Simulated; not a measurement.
Hf$_{2}$CF$_{2}$:
```
CELL_PARAMETERS angstrom
      3.27453     0.00000     0.00000
     -1.63726     2.83582     0.00000
      0.00000     0.00000    37.00000
ATOMIC_POSITIONS crystal
  F  0.33333 0.66667 0.43102
  Hf 0.66667 0.33333 0.46756
  C  0.00000 0.00000 0.50000
  Hf 0.33333 0.66667 0.53244
  F  0.66667 0.33333 0.56898
```
Free-standing layer in the xy plane with vacuum along z and no interaction between images.

Relaxed with PBE. Special points in fractions of this cell's reciprocal vectors: Γ (0.000, 0.000, 0.000); M (0.500, 0.000, 0.000); K (0.333, 0.333, 0.000).

### Question
List the band energies nearest the Fermi level at these points for plane-wave PAW PBE with spin–orbit coupling.

### Answer
In eV from the Fermi level; about four levels below and three above (degenerate sets whole), none deeper than 8.9 eV; points with the same levels are listed once.

| k | below | above |
|---|---|---|
| Γ | -3.49 -3.49 -3.47 -3.47 | 0.07 0.07 0.16 0.16 |
| M | -3.44 -3.44 -2.40 -2.40 | 2.42 2.42 3.04 3.04 |
| K | -4.78 -4.78 -3.82 -3.82 | 0.35 0.35 1.05 1.05 |

Space group P-3m1 (M2XT2 MXene (fcc sites)-type). The layer was typed in or built on a layer type; whether it exists free-standing was not checked. Symmetry was held in the PBE relaxation; whether a distortion lowers the energy is not shown. The run is not spin-polarised.

Potentials: the later of the program's two PAW sets.
